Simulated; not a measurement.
Al2O3 in space group R-3 (No. 148; Al on 3a, Al on 3b, Al on 6c, O on 18f) at seven volumes, r²SCAN (plane waves, PAW), shape and atoms relaxed at each. One row is withheld.

```
V (Å³/atom)  P (GPa)  gap on the k-mesh (eV)
-----------  -------  ----------------------
8.115          23.67                    7.86
8.383          14.54                    7.54
8.650           6.71                    7.23
8.918           0.00                    6.91
9.185          -5.75                    6.59
9.453              ?                       ?
9.720         -14.88                    5.97
```

Task: Fit the shown pressures and predict the withheld one.

Result: Third-order Birch–Murnaghan: P = (3/2)B₀(x^(7/2) − x^(5/2))[1 + (3/4)(B′ − 4)(x − 1)] with x = (V₀/V)^(2/3). Least squares on the six rows gives V₀ = 8.918 Å³/atom, B₀ = 206.5 GPa, B′ = 4.13. At V = 9.453, x = 0.9619 and P = -10.67 GPa. The run itself gave -10.67 GPa.

Task: Do the same for the gap.

Result: A parabola in y = ln(V/V₀) gives E_g = 6.91 + (-10.5)y + (-5)y² eV; at y = 0.0583 that is 6.28 eV. The run gave 6.27 eV.

The first step of the workflow began from a Materials Project structure, measured or hypothetical; the Crystallography Open Database copy checked does not list it. It is not the phase usual at ambient conditions (space group No. 167). The r²SCAN relaxation kept the symmetry of its start; whether a distortion lowers the energy is not shown.

Potentials: the earlier of the program's two PAW sets. The files were generated under PBE; for other functionals the program regenerates the frozen cores, and for LDA and PBEsol the local potential too.
